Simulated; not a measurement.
MgO (CsCl type, Pm-3m) at seven volumes, plane-wave PAW PBEsol, scaled uniformly. One row is withheld.

```json
[
 {"V (Å³/atom)": "8.310", "P (GPa)": "16.90", "gap on the k-mesh (eV)": "3.38"},
 {"V (Å³/atom)": "8.584", "P (GPa)": "10.38", "gap on the k-mesh (eV)": "3.06"},
 {"V (Å³/atom)": "8.858", "P (GPa)": "4.80", "gap on the k-mesh (eV)": "2.75"},
 {"V (Å³/atom)": "9.132", "P (GPa)": "0.02", "gap on the k-mesh (eV)": "2.47"},
 {"V (Å³/atom)": "9.406", "P (GPa)": "-4.09", "gap on the k-mesh (eV)": "2.21"},
 {"V (Å³/atom)": "9.680", "P (GPa)": "?", "gap on the k-mesh (eV)": "?"},
 {"V (Å³/atom)": "9.954", "P (GPa)": "-10.65", "gap on the k-mesh (eV)": "1.75"}
]
```

### Question
Fit the shown pressures and predict the withheld one.

### Answer
Third-order Birch–Murnaghan: P = (3/2)B₀(x^(7/2) − x^(5/2))[1 + (3/4)(B′ − 4)(x − 1)] with x = (V₀/V)^(2/3). Least squares on the six rows gives V₀ = 9.133 Å³/atom, B₀ = 147.5 GPa, B′ = 4.09. At V = 9.680, x = 0.9620 and P = -7.62 GPa. The run itself gave -7.61 GPa.

### Question
Do the same for the gap.

### Answer
A parabola in y = ln(V/V₀) gives E_g = 2.47 + (-9.0)y + (7)y² eV; at y = 0.0582 that is 1.97 eV. The run gave 1.97 eV.

This is a known high-pressure phase of the composition, computed here at zero pressure and temperature. The cell was relaxed with PBEsol under the symmetry of its start. At this level the phase is dynamically unstable (imaginary phonons).

Potentials: the earlier of the program's two PAW sets. The files were generated under PBE; for other functionals the program regenerates the frozen cores, and for LDA and PBEsol the local potential too.
